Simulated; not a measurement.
Input file for the program:

Input:
```yaml
crystal:
  lattice:
    - [0.0, 2.7799639516, 2.7799639516]
    - [2.7799639516, 0.0, 2.7799639516]
    - [2.7799639516, 2.7799639516, 0.0]
  atoms:
    - { symbol: Ge, position: [0.0, 0.0, 0.0] }
    - { symbol: Se, position: [0.5, 0.5, 0.5] }
kpoints:
  mp_grid: { grid: [13, 13, 13] }
  band_path:
    path:
      - [[0.0, 0.0, 0.0], [0.5, 0.0, 0.5], [0.625, 0.25, 0.625]]  # Γ-X-U
      - [[0.375, 0.375, 0.75], [0.0, 0.0, 0.0], [0.5, 0.5, 0.5], [0.5, 0.25, 0.75], [0.5, 0.0, 0.5]]  # K-Γ-L-W-X
    npoints: 18
basis: { xc_grid: 2 }
hamiltonian:
  xc: pbesol
  pseudopotentials: { paw: { folder: ./paw }, kind: paw }
scf:
  n_extra_bands: 8
  convergence: { dr2_threshold: 0.0000000001 }
  occupations: { method: gaussian, width: 0.05 }
checkpoint: { write: metal.run }
output:
  forces: true
  stress: true
  eigenvalues: true
  cutoff_correction: 700 eV
  dos:
    e_range: [-15.0, 12.0]
    de: 0.05
    nscf_kmesh: { grid: [19, 19, 19] }
    projected: { site_lists: { cell: [Ge, Se] } }
```

Output (shortened):

```
Pseudopotential: Ge, paw, valence charge 14
Pseudopotential: Se, paw, valence charge 16
Functional definition: PBEsol
Crystal: 2 atoms, lattice volume = 42.968 Å³
Basis set: ecut = 420 eV, 869 PW (Γ), exchange–correlation on 54×54×54 points (8 copies of the dense FFT grid, shifted against one another)
Bands: 23, of which v1, the nominal top of the filled ones, is band 15 counted from 1 (14 counted from 0)
Symmetry: 48 space group operations
Space group: Fm-3m (ITA 225), of the structure as read, at distance tolerance 3.5e-5 Å
k-points: 84 of 2197
SCF iter   1: F=—  HF=-9678.360088 eV  |F-HF|=—  |Δ(HF+E_count)|=         —  Δρ=2.98e-2  dr2=4.39e-1  ethr=3.10e-3  ⟨swp⟩=5.9  Hψ=8629  notcnv=0  defer=2
preconditioner: auto → none
SCF iter   2: F=—  HF=-9678.221593 eV  |F-HF|=—  |Δ(HF+E_count)|=   1.38e-1  Δρ=1.07e-2  dr2=6.10e-2  ethr=1.46e-3  ⟨swp⟩=2.0  Hψ=3007  notcnv=0  defer=269
SCF iter   3: F=—  HF=-9678.201679 eV  |F-HF|=—  |Δ(HF+E_count)|=   1.99e-2  Δρ=2.14e-3  dr2=2.17e-3  ethr=2.03e-4  ⟨swp⟩=2.5  Hψ=2962  notcnv=0  defer=269
SCF iter   4: F=—  HF=-9678.200478 eV  |F-HF|=—  |Δ(HF+E_count)|=   1.20e-3  Δρ=6.67e-4  dr2=1.26e-4  ethr=7.24e-6  ⟨swp⟩=2.0  Hψ=2873  notcnv=0  defer=269
SCF iter   5: F=—  HF=-9678.200654 eV  |F-HF|=—  |Δ(HF+E_count)|=   1.76e-4  Δρ=1.09e-4  dr2=3.19e-6  ethr=4.19e-7  ⟨swp⟩=2.0  Hψ=2920  notcnv=0  defer=269
SCF iter   6: F=—  HF=-9678.200651 eV  |F-HF|=—  |Δ(HF+E_count)|=   2.71e-6  Δρ=3.36e-5  dr2=4.62e-7  ethr=1.06e-8  ⟨swp⟩=2.0  Hψ=2923  notcnv=0  defer=269
SCF iter   7: F=—  HF=-9678.200651 eV  |F-HF|=—  |Δ(HF+E_count)|=   1.39e-7  Δρ=5.54e-6  dr2=1.63e-8  ethr=1.54e-9  ⟨swp⟩=2.0  Hψ=2503  notcnv=0  defer=269
SCF iter   8: F=—  HF=-9678.200651 eV  |F-HF|=—  |Δ(HF+E_count)|=   7.83e-9  Δρ=8.66e-7  dr2=5.01e-10  ethr=5.44e-11  ⟨swp⟩=2.0  Hψ=2520  notcnv=0  defer=269
SCF iter   9: F=-9678.200651 eV  HF=-9678.200651 eV  |F-HF|=1.82e-12  |Δ(HF+E_count)|=  7.09e-11  Δρ=5.66e-8  dr2=1.73e-12  ethr=1.00e-12  ⟨swp⟩=9.5  Hψ=9036  notcnv=0
SCF 1 converged in 9 iterations: F = -9678.200651 eV  dr2 = 1.73e-12
NSCF: frozen V_eff on 110 k-points
NSCF: frozen V_eff on 220 k-points
SCF converged after 9 iterations
Free energy (F): -9678.200651 eV
Harris-Foulkes:  -9678.200651 eV  (|F-HF|=1.82e-12)
Internal energy: -9678.200651 eV  (E = F + TS)
E sigma→0 (E₀):  -9678.200651 eV
Estimated correction to a cutoff of 700 eV: -0.001452 eV
Fermi energy:    9.835335 eV
--- Per-component energies (eV) ---
  E_band       = -503.700697
  E_kinetic    = 202.047827
  E_local      = -4496.393713  (includes V_loc(G=0)·N_el)
  E_nonlocal   = -138.917613
  E_hartree    = 2277.013482
  E_xc         = -156.504713
  E_vxc        = -156.255019  (∫ρ·V_xc dr)
  E_paw        = -4051.580072  (= ΣΔE_a)
  E_vpaw       = -468.208739  (= ΣTr[D̂ρ^β])
  E_aug_tail   = -0.000385  (compensation charges beyond the density's cutoff)
  E_ewald      = -3315.791852
  E_core_change = 1.926390  (= ΣΔE_core)
  E_smearing   =  0.000000  (= −TS)
  E_closure    = 0.000000  (closes the sum)
  Σ components = -9678.200651   (vs F -9678.200651, Δ=0.00e0)
  [band-id]    e_kinetic+e_local+e_nonlocal+2·e_hartree+e_vxc+e_vpaw+e_augmentation_tail = -503.700679   (vs E_band -503.700697, Δ=1.85e-5)
--- Forces (eV/Å), atoms counted from 1 ---
  atom   1  Ge     0.00000000     0.00000000     0.00000000
  atom   2  Se     0.00000000     0.00000000     0.00000000
  max |Σ_I F_I| component: 0.0 eV/Å
--- Stress (GPa, compression-positive) ---
        0.056404       0.000000       0.000000
        0.000000       0.056404       0.000000
        0.000000       0.000000       0.056404
  P = ⅓ Tr σ = 0.0564 GPa (0.564 kbar)
--- Band table (eV; the first three rows and the last of 84) ---
  k-point 0: bands = ["-38.4301", "-38.4301", "-38.4283", "-38.4283", "-38.4283", "-15.3475", "-15.3475", "-15.3441", "-15.3441", "-15.3441", "-5.4107", "4.4127", "7.3750", "7.3750", "7.3750", "13.9374", "13.9374", "13.9374", "15.6388", "15.6388", "15.6388", …
  k-point 1: bands = ["-38.4301", "-38.4301", "-38.4283", "-38.4283", "-38.4283", "-15.3476", "-15.3476", "-15.3440", "-15.3438", "-15.3438", "-5.3489", "4.0577", "7.3769", "7.3769", "7.6215", "13.5606", "13.5606", "13.5872", "15.6261", "15.8085", "15.8085", …
  k-point 2: bands = ["-38.4301", "-38.4301", "-38.4283", "-38.4283", "-38.4283", "-15.3481", "-15.3481", "-15.3438", "-15.3430", "-15.3430", "-5.1674", "3.2509", "7.3877", "7.3877", "8.1117", "12.7747", "12.7747", "12.8398", "15.6959", "16.2821", "16.2821", …
  k-point 83: bands = ["-38.4302", "-38.4300", "-38.4282", "-38.4281", "-38.4278", "-15.3559", "-15.3472", "-15.3423", "-15.3409", "-15.3361", "-3.3983", "1.2546", "4.0563", "4.1861", "8.7432", "10.9534", "15.0281", "15.4718", "16.7666", "17.3681", "22.5368", …
```

Cost: about 21 core-seconds (a rough figure) on shared cores.

The first step of the workflow began from a Materials Project structure, measured or hypothetical; the Crystallography Open Database copy checked does not list it. It is not the phase usual at ambient conditions (space group No. 62). The cell was relaxed with PBEsol under the symmetry of its start. At this level the phase is dynamically unstable (imaginary phonons). Scalar-relativistic: spin–orbit coupling is off unless named, which matters more the heavier the elements.

Potentials: the earlier of the program's two PAW sets. The files were generated under PBE; for other functionals the program regenerates the frozen cores, and for LDA and PBEsol the local potential too.

The program is a plane-wave DFT code.
